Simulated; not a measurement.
### Question
Monolayer BiCuP₂S₆ (polar CuInP2S6-type, P3 in the vacuum cell, 10 atoms) is relaxed with the unnamed program at the r²SCAN+D4 level (PAW). What in-plane lattice and thickness result?

### Answer
a = 6.260 Å; 3.45 Å between the outermost nuclei.

Band gap: 2.35 eV (indirect). Conduction-band minimum: at K. Electron affinity (Kohn–Sham): 3.70 from the upper, 3.98 eV from the lower vacuum level. Electron effective mass, in the valley at K: 0.60 mₑ. Hole effective mass with spin–orbit coupling, in the valley off the standard path, at k = (-0.026, 0.260, 0.000): 3.7 along x, 0.75 along y (mₑ). Step of the vacuum level across the layer: 0.28 eV. Gap with spin–orbit coupling: 1.74 eV. HSE06 gap on the r²SCAN+D4 cell: 2.93 eV. Bader charges: P +1.12 to +1.46, S -0.78 to -0.73, Cu +0.55, Bi +1.39 e.

The layer was typed in or built on a layer type; whether it exists free-standing was not checked. The cell was relaxed with r²SCAN+D4 under the symmetry of its start; whether a distortion lowers the energy is not shown. No spin polarisation was allowed. Scalar-relativistic: spin–orbit coupling is off unless named, which matters more the heavier the elements.

Potentials: the later of the program's two PAW sets.
